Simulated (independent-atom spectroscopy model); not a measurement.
## Gd₃ReO₇: ion backscattering

Material: Gd₃ReO₇, density 8.469 g/cm³ (from a DFT-relaxed cell). Calculated for a thin film: kinematic factor at the mean atomic weight, Rutherford cross section in the laboratory frame with L'Ecuyer screening, area = atoms × cross section. Energy loss, isotope splitting and nuclear resonances are left out, resolution is ideal, and atoms about as light as the ion give no peak.

Conditions: 1 MeV ⁴He ions, scattering angle 170°.

| energy (keV) | assignment | relative intensity | kinematic factor | cross section (b/sr) |
| --- | --- | --- | --- | --- |
| 362 | O | 3.3 | 0.3625 | 0.296 |
| 904 | Gd | 100.0 | 0.9039 | 21.0 |
| 918 | Re | 45.5 | 0.9182 | 28.6 |

Question: How do the shares of the listed intensity compare with the atomic fractions?

Answer: Gd: 67.2 % of the intensity, 27.3 % of the atoms; Re: 30.6 % of the intensity, 9.1 % of the atoms; O: 2.2 % of the intensity, 63.6 % of the atoms. The Rutherford cross section grows roughly as Z².
